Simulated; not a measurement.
# HfB, first-principles data

HfB:
Space group Fm-3m (No. 225); a = b = c = 4.8244 Å, α = β = γ = 90.00°

```csv
atom,site,symmetry,x,y,z
Hf,4b,m-3m,0.5000,0.5000,0.5000
B,4a,m-3m,0.0000,0.0000,0.0000
```
(The calculation used a cell of 2 atoms; values per cell refer to that cell.)

Space group Fm-3m (No. 225), rock salt; conventional cell a = 4.8244 Å, b = 4.8244 Å, c = 4.8244 Å, α = 90.00°, β = 90.00°, γ = 90.00°.

Method: the unnamed program at the r²SCAN level (PAW). Geometry: relaxed at this level of theory. Other levels are named where they apply.

### Cell and energy

```json
{
 "volume_per_atom": "14.04 Å³",
 "density": "11.20 g/cm³",
 "Formation energy from the elements (no fitted shifts)": "-0.47 eV/atom"
}
```

### Electronic structure

```json
{
 "electronic_character": "metallic (no gap)",
 "Density of states at the Fermi level": "0.52 states/eV per atom (mean over ±0.08 eV)",
 "Gap with spin–orbit coupling": "none (metallic)"
}
```

### Mechanics

```json
{
  "Bulk modulus (Birch–Murnaghan fit)": "174 GPa",
  "Pressure derivative B′": "3.8",
  "Elastic constants (relaxed ions, GPa)": "C11 = 398, C12 = 63.1, C44 = 60.3",
  "mechanical_stability": "stable (all eigenvalues of C positive)",
  "hill_bulk_and_shear_moduli": "175 and 92.0 GPa",
  "Young's modulus": "235 GPa",
  "Poisson's ratio": "0.28",
  "debye_temperature_from_the_elastic_constants": "394 K"
}
```

### Phonons

```json
{
 "highest_zone_centre_frequency": "455 cm^-1",
 "zone_centre_stability": "no imaginary mode at Γ"
}
```

### Charges

```json
{
 "bader_charges": "Hf +1.70, B -1.70 e"
}
```

The workflow started from an entry of the Crystallography Open Database (COD). Its standing as an ambient phase is unchecked. The cell was relaxed with r²SCAN under the symmetry of its start. The run is not spin-polarised. As this level gives no gap, shear constants depend on the k-mesh and smearing (Fermi–Dirac, 0.1 eV here). As this level gives no gap, phonon frequencies hold no LO–TO term and depend on the k-mesh and smearing (Fermi–Dirac, 0.1 eV here). The references are the lowest solids computed at this level, not always the standard phases. Spin–orbit coupling is left out wherever it is not named.

Potentials: the later of the program's two PAW sets.
